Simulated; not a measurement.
Nb2O5:
```cif
data_Nb8O20
_chemical_formula_sum 'Nb8 O20'
_space_group_name_H-M_alt 'C2/c'
_space_group_IT_number 15
_space_group_name_Hall '-C 2yc'
_cell_length_a 12.71644
_cell_length_b 4.83536
_cell_length_c 5.48694
_cell_angle_alpha 90.000
_cell_angle_beta 104.978
_cell_angle_gamma 90.000
loop_
_atom_site_label
_atom_site_type_symbol
_atom_site_symmetry_multiplicity
_atom_site_Wyckoff_symbol
_atom_site_fract_x
_atom_site_fract_y
_atom_site_fract_z
_atom_site_occupancy
Nb1 Nb 8 f 0.36011 0.25987 0.24624 1
O1 O 8 f 0.20619 0.07233 0.12769 1
O2 O 4 e 0.00000 0.09883 0.75000 1
O3 O 8 f 0.39047 0.05314 0.52925 1
```
(The calculation used a cell of 14 atoms; values per cell refer to that cell.)

Relaxed with LDA.

Question: Which orbitals make up the states near the band edges in LDA in a plane-wave PAW code?

Answer: Top 1 eV of the valence band: O 2p 94 %. Bottom 1 eV of the conduction band: Nb 4d 81 %, O 2p 16 %. Projections are on Löwdin-orthogonalised atomic valence shells; empty p or d shells of many metals are not among them.

Question: Tabulate the density of states.

Answer: States/eV per cell of 14 atoms, in 0.25 eV bins, energy from the valence-band maximum.

| E (eV) | total | O 2p | Nb 4d | O 2s |
|---|---|---|---|---|
| -5.55 | 0.00 | 0.00 | 0.00 | 0.00 |
| -5.30 | 10.52 | 6.51 | 3.60 | 0.02 |
| -5.05 | 13.61 | 8.44 | 4.73 | 0.05 |
| -4.80 | 10.13 | 6.45 | 3.27 | 0.06 |
| -4.55 | 8.89 | 5.84 | 2.60 | 0.10 |
| -4.30 | 10.13 | 6.80 | 2.78 | 0.14 |
| -4.05 | 8.04 | 5.54 | 2.04 | 0.14 |
| -3.80 | 10.43 | 7.33 | 2.49 | 0.21 |
| -3.55 | 11.46 | 8.20 | 2.59 | 0.23 |
| -3.30 | 8.77 | 6.40 | 1.89 | 0.15 |
| -3.05 | 9.15 | 6.83 | 1.85 | 0.16 |
| -2.80 | 10.54 | 8.01 | 2.02 | 0.17 |
| -2.55 | 9.84 | 7.69 | 1.65 | 0.16 |
| -2.30 | 11.15 | 9.02 | 1.58 | 0.18 |
| -2.05 | 12.01 | 9.91 | 1.57 | 0.16 |
| -1.80 | 15.43 | 12.95 | 1.88 | 0.15 |
| -1.55 | 14.26 | 12.35 | 1.36 | 0.12 |
| -1.30 | 12.88 | 11.46 | 1.01 | 0.08 |
| -1.05 | 12.90 | 11.76 | 0.80 | 0.07 |
| -0.80 | 13.16 | 12.19 | 0.68 | 0.05 |
| -0.55 | 15.24 | 14.31 | 0.67 | 0.04 |
| -0.30 | 9.50 | 9.12 | 0.25 | 0.01 |
| -0.05 | 1.94 | 1.87 | 0.05 | 0.00 |
| 0.20 | 0.00 | 0.00 | 0.00 | 0.00 |
| 0.45 | 0.00 | 0.00 | 0.00 | 0.00 |
| 0.70 | 0.00 | 0.00 | 0.00 | 0.00 |
| 0.95 | 0.00 | 0.00 | 0.00 | 0.00 |
| 1.20 | 0.00 | 0.00 | 0.00 | 0.00 |
| 1.45 | 0.00 | 0.00 | 0.00 | 0.00 |
| 1.70 | 0.00 | 0.00 | 0.00 | 0.00 |
| 1.95 | 0.00 | 0.00 | 0.00 | 0.00 |
| 2.20 | 0.00 | 0.00 | 0.00 | 0.00 |
| 2.45 | 0.00 | 0.00 | 0.00 | 0.00 |
| 2.70 | 2.52 | 0.30 | 2.14 | 0.03 |
| 2.95 | 5.75 | 0.76 | 4.83 | 0.06 |
| 3.20 | 7.49 | 1.17 | 6.10 | 0.06 |
| 3.45 | 4.44 | 0.85 | 3.44 | 0.04 |
| 3.70 | 8.02 | 1.76 | 5.94 | 0.07 |
| 3.95 | 9.74 | 2.43 | 6.86 | 0.09 |
| 4.20 | 7.01 | 1.82 | 4.88 | 0.06 |
| 4.45 | 6.13 | 1.68 | 4.17 | 0.06 |
| 4.70 | 9.10 | 2.60 | 6.03 | 0.10 |
| 4.95 | 9.29 | 2.73 | 5.96 | 0.12 |
| 5.20 | 8.10 | 2.48 | 4.98 | 0.11 |
| 5.45 | 9.92 | 3.15 | 5.88 | 0.14 |
| 5.70 | 7.75 | 2.54 | 4.53 | 0.11 |
| 5.95 | 0.75 | 0.26 | 0.40 | 0.01 |
| 6.20 | 0.00 | 0.00 | 0.00 | 0.00 |
| 6.45 | 0.92 | 0.09 | 0.58 | 0.17 |
| 6.70 | 4.07 | 0.46 | 2.57 | 0.70 |
| 6.95 | 5.04 | 0.70 | 3.09 | 0.81 |
| 7.20 | 5.21 | 0.82 | 3.08 | 0.80 |
| 7.45 | 3.00 | 0.52 | 1.69 | 0.44 |

The workflow started from a Materials Project entry (that database holds measured and hypothetical structures alike); the Crystallography Open Database files this formula in space group No. 15, but the cells were not matched. Its standing as an ambient phase is unchecked. Symmetry was held in the LDA relaxation; its stability against distortions is not shown here. The run is not spin-polarised. Scalar-relativistic: spin–orbit coupling is off unless named, which matters more the heavier the elements.

Potentials: the later of the program's two PAW sets.
